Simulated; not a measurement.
Input and command of a plane-wave DFT calculation:

```yaml
crystal:
  lattice:
    - [4.8724685861, 0.0433849595, -0.0563510218]
    - [0.0433849595, 4.8394772019, -0.0581828423]
    - [-0.037487568, -0.0387061883, 3.2351216153]
  atoms:
    - { symbol: Hf, position: [0.0123444935, -0.01365547, -0.034314821] }
    - { symbol: Hf, position: [0.51230227, 0.5035684143, 0.5555883335] }
    - { symbol: O, position: [0.1842216487, 0.7977700207, 0.4567148783] }
    - { symbol: O, position: [0.2985657214, 0.3076048031, 0.0705606436] }
    - { symbol: O, position: [0.6876950266, 0.7116145177, -0.0445917341] }
    - { symbol: O, position: [0.8048708399, 0.1930977143, 0.4960426998] }
basis:
  ecutwfc: 420
kpoints:
  mp_grid: { grid: [6, 6, 8] }
hamiltonian:
  xc: lda
scf:
  occupations: { method: gaussian, width: 0.05 }
output:
  forces: true
  stress: true
  eigenvalues: true
```

```bash
dft run input.yaml --threads 2 --pin off --max-ram 5120MiB --backend cpu --events-out ev --progress --plain --runs-dir out
```

Processor: Intel(R) Xeon(R) Platinum 8259CL CPU @ 2.50GHz (Skylake/Cascade Lake), 2 threads, on a host shared with other jobs.

Q: How long does it run, and how much memory does it take?

A: About 25 s on 2 threads of Intel(R) Xeon(R) Platinum 8259CL CPU @ 2.50GHz (Skylake/Cascade Lake), with other jobs on the host, peak memory 0.66 GiB. 
